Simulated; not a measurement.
SiO2:
Space group P4₂/mnm (No. 136); a = b = 4.1852 Å, c = 2.6688 Å, α = β = γ = 90.00°

```csv
atom,site,symmetry,x,y,z
Si,2a,m.mm,0.0000,0.0000,0.0000
O,4f,m.2m,0.3061,0.3061,0.0000
```

Relaxed at zero pressure with DFT-r²SCAN with PAW potentials.

The volume is lowered by 9 % and shape and atoms relax at that volume. What pressure results, and how do the axes share the change?

36.0 GPa; a -3.6 %, b -3.6 %, c -2.2 %; the energy rises by 72 meV/atom.

The gap sampled on the k-mesh is 6.51 eV before. And after?

7.85 eV.

Give the new structure.


Space group P4₂/mnm (No. 136); a = 4.036 Å, b = 4.036 Å, c = 2.611 Å, α = 90.00°, β = 90.00°, γ = 90.00°

```json
[
 {"atom": "Si", "site": "2a", "symmetry": "m.mm", "x": "0.0000", "y": "0.0000", "z": "0.0000"},
 {"atom": "O", "site": "4f", "symmetry": "m.2m", "x": "0.3030", "y": "0.3030", "z": "0.0000"}
]
```

The phase is kept; no other phase was compared at this pressure.

Space group P4_2/mnm (rutile). This is a known high-pressure phase of the composition, computed here at zero temperature, first at zero pressure and then compressed to 36.0 GPa. Symmetry was held in the r²SCAN relaxation; its stability against distortions is not shown here.

Potentials: the later of the program's two PAW sets.
